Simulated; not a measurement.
Nb2SiN in space group P6_3/mmc (No. 194; Si on 2d, Nb on 4f, N on 2a), the unnamed program at the PBEsol level (PAW), all energies at zero smearing, with the estimated change up to a 700 eV cutoff added, with one set of potentials and settings (totals compare only within such a set). Cell of 8 atoms (2 Si, 4 Nb, 2 N): -19988.603 eV.

```json
[
 {"element": "Si", "reference phase": "Fd-3m, 2 atoms in the cell", "E (eV/atom)": "-621.4938"},
 {"element": "Nb", "reference phase": "Im-3m, 1 atoms in the cell", "E (eV/atom)": "-4495.4840"},
 {"element": "N", "reference phase": "Pa-3, 8 atoms in the cell", "E (eV/atom)": "-378.4910"}
]
```

Formation energy per atom, worked out: (-19988.603 − 2×(-621.4938) − 4×(-4495.4840) − 2×(-378.4910))/8 = -0.837 eV/atom (-81 kJ per mol of atoms), at 0 K, without zero-point energy or fitted corrections.

The start of the workflow was typed in or built on a structure type; neither database checked (COD, Materials Project) lists it. Whether it is the stable phase at ambient conditions was not checked. Symmetry was held in the PBEsol relaxation; whether a distortion lowers the energy is not shown. The workflow began spin-polarised and lost its moments. The references are the lowest solids computed at this level, not always the standard phases (solids in place of the gases).

Potentials: the earlier of the program's two PAW sets. The files were generated under PBE; for other functionals the program regenerates the frozen cores, and for LDA and PBEsol the local potential too.
